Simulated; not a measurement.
The relaxed structure here is a generated cell of NiO: the first start was made by a random draw of sites in a space group, and the end was not matched to a known phase here, so it may be hypothetical. Known forms of NiO include space group No. 225.

A relaxed structure of NiO. Space group Cmcm (No. 63). Level of theory: r2SCAN (plane waves to 500 eV, PAW, scalar-relativistic).

```cif
data_Ni4O4
_chemical_formula_sum 'Ni4 O4'
_space_group_name_H-M_alt 'Cmcm'
_space_group_IT_number 63
_space_group_name_Hall '-C 2c 2'
_cell_length_a 3.05454
_cell_length_b 6.63817
_cell_length_c 4.14647
_cell_angle_alpha 90.000
_cell_angle_beta 90.000
_cell_angle_gamma 90.000
loop_
_atom_site_label
_atom_site_type_symbol
_atom_site_symmetry_multiplicity
_atom_site_Wyckoff_symbol
_atom_site_fract_x
_atom_site_fract_y
_atom_site_fract_z
_atom_site_occupancy
Ni1 Ni 4 c 0.00000 0.34914 0.25000 1
O1 O 4 c 0.00000 0.65092 0.25000 1
```
(The calculation used a cell of 4 atoms; values per cell refer to that cell.)

Problem. Estimate the band gap that r2SCAN returns for this input.

Solution. 0.20 eV, indirect (valence top at Γ, conduction bottom at k = (0.3333, 0.3333, 0)) (no spin-orbit coupling).

Problem. What is the computed magnetic moment (r2SCAN)?

Solution. Net 1.00 μB/atom, ferromagnetic.

Spin state reached: ferromagnetic (net 1.00 μB/atom), from parallel starting moments; other spin orders were not run from this start. Real NiO is an antiferromagnetic insulator. No Hubbard U is applied.

The run could not lose the symmetry of its start, so the end can be a saddle point.
